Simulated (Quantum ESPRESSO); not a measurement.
# Al2SiGaNO5: input and log of a self-consistent run

Simulated, not a measurement. The program is pw.x of Quantum ESPRESSO 7.5 (plane-wave density functional theory). The cell is made up: 10 atoms on a corundum lattice, with randomly drawn elements, strain and displacements, not relaxed. PseudoDojo standard norm-conserving files (v0.5 for PBE, v0.4.1 for LDA and PBEsol) set the functional; there is no spin polarisation, spin-orbit coupling or dispersion term, and the masses in the input are unused placeholders.

Input:

```
&control calculation='scf', pseudo_dir='./dojo.nc.sr.pbe.v0_5.standard.upf', outdir='./o', disk_io='low', tprnfor=.true., tstress=.true. /
&system ibrav=0, nat=10, ntyp=5, nbnd=35, ecutwfc=84.00895049, nosym=.true., tot_charge=0,
 occupations='smearing', smearing='fd', degauss=0.0018374661
/
&electrons conv_thr=7.350e-09, electron_maxstep=60, /
ATOMIC_SPECIES
Al 1.0 Al.upf
Ga 1.0 Ga.upf
N 1.0 N.upf
O 1.0 O.upf
Si 1.0 Si.upf
CELL_PARAMETERS angstrom
2.4022 1.4 4.3337
-2.3796 1.3608 4.3337
-0.0226 -2.7608 4.3337
ATOMIC_POSITIONS angstrom
Al 0.0093 0.0335 4.5665
Si 0.0152 0.0336 1.837
Ga -0.0371 -0.0118 8.4263
Al -0.0041 -0.0321 11.0666
N -0.9341 1.3669 7.5758
O -0.7955 -1.512 7.6259
O 1.6656 0.0818 7.5826
O 0.9495 -1.382 5.4555
O 0.7533 1.4999 5.4334
O -1.7023 -0.0793 5.4224
K_POINTS automatic
6 5 6 1 1 1
```

The log is shortened where brackets say so; the opening notice, blank lines, dates and the lines on written files are dropped, and the path of the files is cut. It prints rydbergs, bohrs and kilobars, and counts compression as positive stress. With no partly filled state, the Fermi energy that it prints is only some level between the filled and the empty states on the mesh, and need not lie in the true gap.

```
     Program PWSCF v.7.5
     Parallel version (MPI & OpenMP), running on       4 processor cores
     Number of MPI processes:                 4
     Threads/MPI process:                     1
     [start-up lines left out]
     bravais-lattice index     =            0
     lattice parameter (alat)  =       9.7301  a.u.
     unit-cell volume          =     579.0871 (a.u.)^3
     number of atoms/cell      =           10
     number of atomic types    =            5
     number of electrons       =        58.00
     number of Kohn-Sham states=           35
     kinetic-energy cutoff     =      84.0090  Ry
     charge density cutoff     =     336.0358  Ry
     scf convergence threshold =      7.3E-09
     mixing beta               =       0.7000
     number of iterations used =            8  plain     mixing
     Exchange-correlation= PBE
                           (   1   4   3   4   0   0   0)
     [axes and pseudopotential details left out]
   Cartesian axes
     site n.     atom                  positions (alat units)
         1        Al     tau(   1) = (   0.0018062   0.0065062   0.8868826  )
         2        Si     tau(   2) = (   0.0029521   0.0065256   0.3567729  )
         3        Ga     tau(   3) = (  -0.0072054  -0.0022917   1.6365135  )
         4        Al     tau(   4) = (  -0.0007963  -0.0062343   2.1492993  )
         5        N      tau(   5) = (  -0.1814162   0.2654724   1.4713337  )
         6        O      tau(   6) = (  -0.1544980  -0.2936530   1.4810639  )
         7        O      tau(   7) = (   0.3234844   0.0158868   1.4726544  )
         8        O      tau(   8) = (   0.1844071  -0.2684051   1.0595397  )
         9        O      tau(   9) = (   0.1463021   0.2913030   1.0552476  )
        10        O      tau(  10) = (  -0.3306121  -0.0154012   1.0531112  )
     number of k points=    90  Fermi-Dirac smearing, width (Ry)=  0.0018
                       cart. coord. in units 2pi/alat
        k(    1) = (  -0.0180324   0.0105088   0.1056102), wk =   0.0222222
        k(    2) = (  -0.0163336  -0.1967290   0.1716166), wk =   0.0222222
     [further k points left out]
     Dense  grid:    60273 G-vectors     FFT dimensions: (  60,  60,  60)
     Estimated max dynamical RAM per process >     184.17 MB
     Estimated total dynamical RAM >     692.54 MB
     Initial potential from superposition of free atoms
     starting charge      57.9918, renormalised to      58.0000
     Starting wfcs are   45 randomized atomic wfcs
     total cpu time spent up to now is        8.2 secs
     per-process dynamical memory:   157.9 Mb
     Self-consistent Calculation
     iteration #  1     ecut=    84.01 Ry     beta= 0.70
     Davidson diagonalization with overlap
     ethr =  1.00E-02,  avg # of iterations =  3.2
     total cpu time spent up to now is       22.6 secs
     total energy              =    -356.56558399 Ry
     estimated scf accuracy    <       2.25626490 Ry
     iteration #  2     ecut=    84.01 Ry     beta= 0.70
     Davidson diagonalization with overlap
     ethr =  3.89E-03,  avg # of iterations =  2.5
     total cpu time spent up to now is       35.8 secs
     total energy              =    -357.24484152 Ry
     estimated scf accuracy    <       1.47389235 Ry
     iteration #  3     ecut=    84.01 Ry     beta= 0.70
     Davidson diagonalization with overlap
     ethr =  2.54E-03,  avg # of iterations =  2.0
     total cpu time spent up to now is       47.5 secs
     total energy              =    -357.49877264 Ry
     estimated scf accuracy    <       0.02615849 Ry
     iteration #  4     ecut=    84.01 Ry     beta= 0.70
     Davidson diagonalization with overlap
     ethr =  4.51E-05,  avg # of iterations =  8.5
     total cpu time spent up to now is       64.4 secs
     total energy              =    -357.51199166 Ry
     estimated scf accuracy    <       0.00653972 Ry
     iteration #  5     ecut=    84.01 Ry     beta= 0.70
     Davidson diagonalization with overlap
     ethr =  1.13E-05,  avg # of iterations =  2.9
     total cpu time spent up to now is       77.1 secs
     total energy              =    -357.51259818 Ry
     estimated scf accuracy    <       0.00184669 Ry
     [iterations 6 to 7 left out]
     iteration #  8     ecut=    84.01 Ry     beta= 0.70
     Davidson diagonalization with overlap
     ethr =  2.13E-08,  avg # of iterations =  4.3
     total cpu time spent up to now is      119.9 secs
     total energy              =    -357.51264691 Ry
     estimated scf accuracy    <       0.00000961 Ry
     iteration #  9     ecut=    84.01 Ry     beta= 0.70
     Davidson diagonalization with overlap
     ethr =  1.66E-08,  avg # of iterations =  2.0
     total cpu time spent up to now is      129.9 secs
     total energy              =    -357.51264834 Ry
     estimated scf accuracy    <       0.00000025 Ry
     iteration # 10     ecut=    84.01 Ry     beta= 0.70
     Davidson diagonalization with overlap
     ethr =  4.25E-10,  avg # of iterations =  4.0
     total cpu time spent up to now is      141.2 secs
     total energy              =    -357.51264848 Ry
     estimated scf accuracy    <       0.00000006 Ry
     iteration # 11     ecut=    84.01 Ry     beta= 0.70
     Davidson diagonalization with overlap
     ethr =  9.57E-11,  avg # of iterations =  2.0
     total cpu time spent up to now is      152.3 secs
     total energy              =    -357.51264848 Ry
     estimated scf accuracy    <       0.00000002 Ry
     iteration # 12     ecut=    84.01 Ry     beta= 0.70
     Davidson diagonalization with overlap
     ethr =  3.34E-11,  avg # of iterations =  2.0
     total cpu time spent up to now is      162.8 secs
     End of self-consistent calculation
          k =-0.0180 0.0105 0.1056 (  7530 PWs)   bands (ev):
   -10.7253  -8.6637  -8.4318  -8.1065  -7.2680  -3.4713  -2.9113  -2.8772
    -2.8712  -2.6463  -1.1787   0.7407   2.5925   2.9164   3.0628   4.1241
     4.6233   4.8320   5.1325   6.1996   6.9863   7.2473   7.5571   7.9212
     8.3668   8.5873   9.9983  10.5731  10.8311  13.9111  16.9897  17.9588
    18.9601  19.4685  19.9171
     [levels at the other k points left out]
     the Fermi energy is    12.5389 ev
!    total energy              =    -357.51264848 Ry
     estimated scf accuracy    <          1.4E-09 Ry
     smearing contrib. (-TS)   =       0.00000000 Ry
     internal energy E=F+TS    =    -357.51264848 Ry
     The total energy is F=E-TS. E is the sum of the following terms:
     one-electron contribution =     -96.53977894 Ry
     hartree contribution      =      97.15383439 Ry
     xc contribution           =     -98.71307297 Ry
     ewald contribution        =    -259.41363096 Ry
     convergence has been achieved in  12 iterations
     Forces acting on atoms (cartesian axes, Ry/au):
     atom    1 type  1   force =     0.01163761   -0.03477764   -0.06684416
     atom    2 type  5   force =     0.06846404   -0.03788221    0.13586775
     atom    3 type  2   force =     0.01772272    0.04979819   -0.12421695
     atom    4 type  1   force =    -0.02244081    0.00579926    0.07925436
     atom    5 type  3   force =    -0.08333607    0.03945371   -0.05557867
     atom    6 type  4   force =    -0.01282459   -0.06761992   -0.06660544
     atom    7 type  4   force =     0.03167657    0.03776524   -0.01906036
     atom    8 type  4   force =    -0.12566857   -0.02870600    0.03187346
     atom    9 type  4   force =     0.09441964   -0.00102890    0.05800438
     atom   10 type  4   force =     0.02034945    0.03719828    0.02730562
     Total force =     0.333843     Total SCF correction =     0.000021
     Computing stress (Cartesian axis) and pressure
          total   stress  (Ry/bohr**3)                   (kbar)     P=      121.39
   0.00059160  -0.00010464  -0.00018901           87.03      -15.39      -27.80
  -0.00010464   0.00110191   0.00004494          -15.39      162.10        6.61
  -0.00018901   0.00004494   0.00078213          -27.80        6.61      115.05
     init_run     :      7.59s CPU      7.99s WALL (       1 calls)
     electrons    :    153.29s CPU    154.70s WALL (       1 calls)
     forces       :      1.60s CPU      1.63s WALL (       1 calls)
     stress       :      5.44s CPU      5.45s WALL (       1 calls)
     [timing details left out]
     PWSCF        :   2m48.13s CPU   2m50.06s WALL
     JOB DONE.
```

In other units: free energy -4864.207 eV for the cell, pressure 12.14 GPa, largest force component 3.493 eV/Å. A rerun of the same cell at another strain at a cutoff of 1437 eV and k mesh 8 x 7 x 8 moved values by no more than 0.003 eV in energy, 0.02 GPa in stress and 0.002 eV/Å in force.